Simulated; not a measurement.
A: hypothetical TeO2 (fluorite), a = b = c = 5.324 Å, α = β = γ = 90.00°
B: HfO$_{2}$ (fluorite), a = 5.0438 Å, b = 5.0438 Å, c = 5.0438 Å, α = 90.00°, β = 90.00°, γ = 90.00°
C: Ni (fcc, Cu type), a = b = c = 3.463 Å, α = β = γ = 90.00°
D: hypothetical PbTe (zinc blende), a = b = c = 7.206 Å, α = β = γ = 90.00°
E: Cu (fcc, Cu type), a = 3.564 Å, b = 3.564 Å, c = 3.564 Å, α = 90.00°, β = 90.00°, γ = 90.00°

Scan: energy over volume and axial ratio (atoms clamped). All come from one method, each on a k mesh of its own. All were relaxed with their symmetry unable to fall. Cu is run without spin polarisation. HfO2 is run without spin polarisation. PbTe was placed on the zincblende prototype; in this space group it isn't among the measured cells at hand, so it is a hypothetical phase, unless it forms under other conditions; the measured ambient cells at hand have space group No. 225. Relaxed Ni ends ferromagnetic. Spin-orbit coupling is left out. TeO2 was placed on the fluorite prototype; in this space group it isn't among the measured cells at hand, so it is a hypothetical phase, unless it forms under other conditions; the measured ambient cells at hand have space group No. 19 or 61 or 92. This is a high-temperature form of HfO2. Other magnetic orders were not checked, so this need not be the ground state. (This holds for the magnetic or f-shell members.)

**Question.** Rank these by shear modulus C′ = (C11 − C12)/2 (fitted) (lowest first), as PBEsol (plane waves to 420 eV, PAW, scalar-relativistic) gives it.

**Answer.** D (1 GPa), E (33 GPa), C (70 GPa), A (129 GPa), B (234 GPa)

(Under strain, the slope of the energy per volume gives the stress and its curvature an elastic modulus.)
